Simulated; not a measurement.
## MgCN2, first-principles data

MgCN₂:
```xyz
4
Lattice="1.6306 0.9414 4.7154 -1.6306 0.9414 4.7154 0.0000 -1.8829 4.7154" Properties=species:S:1:pos:R:3 pbc="T T T"
Mg     0.0000     0.0000     0.0000
C      0.0000     0.0000     7.0731
N      0.0000     0.0000     5.8437
N      0.0000     0.0000     8.3024
```

Space group R-3m (No. 166); conventional cell a = 3.2612 Å, b = 3.2612 Å, c = 14.1462 Å, α = 90.00°, β = 90.00°, γ = 120.00°.

Method: plane-wave PAW PBEsol. Geometry: relaxed at this level of theory. Other levels are named where they apply.

### Cell and energy

```
Property                                                      Result
-----------------------------------------------------  -------------
Volume per atom                                             10.86 Å³
Density                                                   2.46 g/cm³
Formation energy from the elements (no fitted shifts)  -651 meV/atom
```

### Electronic structure

```
Item                                                                    Result
----------------------------------------  ------------------------------------
Band gap                                                    3.67 eV (indirect)
Valence-band maximum                                                      at T
Conduction-band minimum                            at L (3 equivalent valleys)
Smallest direct gap on the standard path                               4.49 eV
Electron effective mass                   0.54, 1.3, 1.8 mₑ (principal values)
HSE06 gap on the PBEsol cell                                           5.02 eV
```

### Mechanics

```
Property                                                                                            Result
-------------------------------------  -------------------------------------------------------------------
Bulk modulus (Birch–Murnaghan fit)                                                                92.4 GPa
Pressure derivative B′                                                                                 4.3
Elastic constants (relaxed ions, GPa)  C11 = 147, C12 = 45.1, C13 = 60.1, C14 = -4.2, C33 = 380, C44 = 3.1
Mechanical stability                                                stable (all eigenvalues of C positive)
```

### Dielectric response

```
Item                                                                            Result
--------------------------------------------------------  ----------------------------
Electronic dielectric constant ε∞ (DFPT)                     2.71 (xx = yy), 4.84 (zz)
Static dielectric constant ε0 (ions relaxed, cell fixed)     6.27 (xx = yy), 12.9 (zz)
Born charges (a third of the trace)                       Mg +2.40, C +1.31, N -1.86 e
```

### Phonons

```
Item                                                                Result
--------------------------------------------------  ----------------------
Highest zone-centre frequency (without LO–TO term)               2116 cm⁻¹
Zone-centre stability                               no imaginary mode at Γ
```

The workflow started from a Materials Project entry (that database holds measured and hypothetical structures alike); the Crystallography Open Database copy checked does not list it. Whether it is the stable phase at ambient conditions was not checked. The PBEsol relaxation kept the symmetry of its start. The references are the lowest solids computed at this level, not always the standard phases (solids in place of the gases).

Potentials: the later of the program's two PAW sets.
